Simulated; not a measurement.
ScAu: frozen-core PAW against all-electron methods

```xyz
2
Lattice="3.3905 0.0000 0.0000 0.0000 3.3905 0.0000 0.0000 0.0000 3.3905" Properties=species:S:1:pos:R:3 pbc="T T T"
Sc    1.6952    1.6952    1.6952
Au    0.0000    0.0000    0.0000
```

Atom numbers follow the list: Sc1, Au2.

The cell is the one relaxed in the Materials Project (mp-11256), not relaxed further here; entries there can be hypothetical.

Spin–orbit coupling is left out, though it moves levels of the heavy atoms by tenths of an eV or more.

Levels of theory: DFT, PBEsol, PAW with the program's default frozen-core files, scalar-relativistic; DFT, PBEsol, all-electron LAPW, scalar-relativistic.

For PAW: a Γ-centred 12×12×12 k mesh, Fermi–Dirac smearing of 0.08 eV, cutoff 420 eV, no spin polarisation; the PAW files were made with PBE, and the program remakes their frozen cores for this functional. LAPW targets a basis error of 0.25 meV/atom. The runs share mesh, smearing and spin set-up. Plane-wave (PAW) pressures include the program's estimate of the Pulay term.

Stress and pressure are positive in compression.

Levels count from the Fermi level.

```json
{"quantity": "pressure (GPa)", "PAW": "-3.30", "LAPW": "-3.30"}
{"quantity": "highest filled level at M (eV)", "PAW": "-0.257", "LAPW": "-0.256"}
{"quantity": "lowest empty level at M (eV)", "PAW": "1.256", "LAPW": "1.256"}
{"quantity": "highest filled level at X (eV)", "PAW": "-0.059", "LAPW": "-0.060"}
{"quantity": "lowest empty level at X (eV)", "PAW": "0.980", "LAPW": "0.980"}
{"quantity": "highest filled level at Γ (eV)", "PAW": "-4.314", "LAPW": "-4.313"}
{"quantity": "lowest empty level at Γ (eV)", "PAW": "0.824", "LAPW": "0.825"}
```

PAW's pressure differs from the LAPW value by about 0.01 GPa or less.

Cost: of two timed runs behind this (inputs of 2 atoms), the shorter needed 4.7 s of wall time and the longer 26 s, on one thread of Intel Xeon Platinum 8488C (Sapphire Rapids). Launch command: `dft run input.yaml --threads 1 --pin off --max-ram 2048MiB --backend cpu --events-out ev --progress --plain --runs-dir out`. The hosts were shared, so the times are rough. The program was a development build.
